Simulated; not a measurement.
An input:

Input:
```yaml
crystal:
  lattice:
    - [5.912611468, 0.0, 0.0]
    - [0.0, 5.912611468, 0.0]
    - [0.0, 0.0, 2.9445341291]
  atoms:
    - { symbol: Ru, position: [0.0, 0.0, 0.0] }
    - { symbol: Ru, position: [0.5, 0.5, 0.5] }
    - { symbol: Si, position: [0.2792962276, 0.2792962276, 0.0] }
    - { symbol: Si, position: [0.7207037724, 0.7207037724, 0.0] }
    - { symbol: Si, position: [0.2207037724, 0.7792962276, 0.5] }
    - { symbol: Si, position: [0.7792962276, 0.2207037724, 0.5] }
kpoints:
  mp_grid: { grid: [5, 5, 10] }
  band_path:
    path:
      - [[0.0, 0.0, 0.0], [0.0, 0.5, 0.0], [0.5, 0.5, 0.0], [0.0, 0.0, 0.0], [0.0, 0.0, 0.5], [0.0, 0.5, 0.5], [0.5, 0.5, 0.5], [0.0, 0.0, 0.5]]  # Γ-X-M-Γ-Z-R-A-Z
      - [[0.0, 0.5, 0.0], [0.0, 0.5, 0.5]]  # X-R
      - [[0.5, 0.5, 0.0], [0.5, 0.5, 0.5]]  # M-A
    npoints: 8
basis: { xc_grid: 2 }
hamiltonian:
  xc: pbesol
  pseudopotentials: { paw: { folder: ./paw }, kind: paw_fr }
magnetization: { noncollinear: true, spin_orbit: true }
scf:
  n_extra_bands: 12
  convergence: { dr2_threshold: 0.0000000001 }
  occupations: { method: gaussian, width: 0.05 }
output: { eigenvalues: true }
```

### Question
How many symmetry operations and irreducible k-points will the run report?

### Answer
16 operations, 36 of 250 k-points.

### Question
With a cutoff of 420 eV, how many plane waves at Γ?

### Answer
1981.

It took about 90 core-seconds (a rough figure) on shared server cores.

Space group P4_2/mnm. The start of the workflow was typed in or built on a structure type; neither database checked (COD, Materials Project) lists it. Its standing as an ambient phase is unchecked. The cell was relaxed with PBEsol under the symmetry of its start; whether a distortion lowers the energy is not shown. The run is not spin-polarised. The volume moved by 18 % from the start of the relaxation.

Potentials: the earlier of the program's two PAW sets. The files were generated under PBE; for other functionals the program regenerates the frozen cores, and for LDA and PBEsol the local potential too.

The program is a plane-wave DFT code.
